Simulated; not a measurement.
(111) slab cut from the bulk of AcC, 15 Å of vacuum:

```xyz
6
Lattice="4.2553 0.0000 0.0000 -2.1276 3.6852 0.0000 0.0000 0.0000 24.5546" Properties=species:S:1:pos:R:3 pbc="T T T"
C     0.0000    2.4568    7.5000
Ac    0.0000    2.4568   10.1058
C     2.1276    1.2284   10.9744
Ac    2.1276    1.2284   13.5802
C     0.0000    0.0000   14.4488
Ac    0.0000    0.0000   17.0546
```

The calculation used DFT PBE, scalar-relativistic, plane waves, PAW. Plane waves to 600 eV, a k mesh through Γ of 9×9×1 on the computed 6-atom cell and Gaussian smearing (0.10 eV); no spin polarisation. A dipole correction removes the field between periodic images along c.

This base run converges in 18 iterations with a largest force of 1.676 eV/Å and a work function of 2.57 eV on the top face.

Settings are then changed, some of them on purpose to poor values; changes count from the base run, and γ keeps the base's bulk energy.

Question: What happens with the slab 2 repeats of the bulk cell thicker?

Answer: It converges in 24 iterations; ΔE at zero smearing (meV/atom) -380.8, Δγ (J/m²) -0.002, Δφ top (eV) -0.02, largest force (eV/Å) 1.659.

Question: What happens with occupations gaussian 0.5 eV?

Answer: It converges in 18 iterations; ΔE at zero smearing (meV/atom) -8.3, Δγ (J/m²) -0.025, Δφ top (eV) +0.07, largest force (eV/Å) 1.520.

Question: What happens with field of 0.6 V/Å along c?

Answer: It converges in 21 iterations; ΔE at zero smearing (meV/atom) -65.7, largest force (eV/Å) 1.638.

Question: What happens with n_extra_bands = 1?

Answer: It converges in 20 iterations; ΔE at zero smearing (meV/atom) 0.0, Δγ (J/m²) 0.000, Δφ top (eV) 0.00, largest force (eV/Å) 1.676.

Settings at which electrons spill into the vacuum are left out.

Spin-orbit coupling is left out, which matters for the bands of heavy elements. The zincblende structure is a prototype's; whether AcC takes it wasn't checked.

Cost: 6 timed runs behind this (PBE single point; inputs of 2 to 10 atoms) took 9.3 s to 3.8 min of wall time each (median 46 s), on 2 threads of Arm Neoverse V1. Launch command: `dft run input.yaml --threads 2 --pin off --max-ram 4096MiB --backend cpu --events-out ev --progress --plain --runs-dir out`. The hosts were shared with other jobs. The program was a development build.
